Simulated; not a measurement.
This run works on a generated trial structure, not on a known crystal.

Input and command of a plane-wave DFT calculation:

```yaml
crystal:
  lattice:
    - [4.050088419, 0.0, 0.0]
    - [0.0, 4.050088419, 0.0]
    - [0.0, 0.0, 6.3142894621]
  atoms:
    - { symbol: W, position: [0.5, 0.0, 0.7669180206] }
    - { symbol: W, position: [0.0, 0.5, 0.2330819794] }
    - { symbol: Se, position: [0.5, 0.5, 0.0] }
    - { symbol: S, position: [0.5, 0.0, 0.3841034708] }
    - { symbol: S, position: [0.0, 0.5, 0.6158965292] }
    - { symbol: S, position: [0.0, 0.0, 0.0] }
basis:
  ecutwfc: 420
kpoints:
  mp_grid: { grid: [4, 4, 4] }
hamiltonian:
  xc: pbe
scf:
  occupations: { method: gaussian, width: 0.1 }
  lower_state_search: "off"
output:
  forces: true
  stress: true
  eigenvalues: true
relax:
  adjacent_minimum: "off"
  f_tol: 0.04
  max_steps: 70
  cell: { stress_tol: 0.4 }
```

```bash
dft run input.yaml --threads 1 --pin off --max-ram 2560MiB --backend cpu --events-out ev --progress --plain --runs-dir out
```

Processor: Intel(R) Xeon(R) Processor @ 2.50GHz (Skylake/Cascade Lake), 1 thread, on a host shared with other jobs.

Problem. Estimate time, memory and problem size.

Solution. About 85 s, peak memory 0.4 GiB. It solves 38 bands at 18 k points (after reduction by symmetry) with about 2037 plane waves (on the last cell), in 28 SCF iterations over 4 ionic steps.
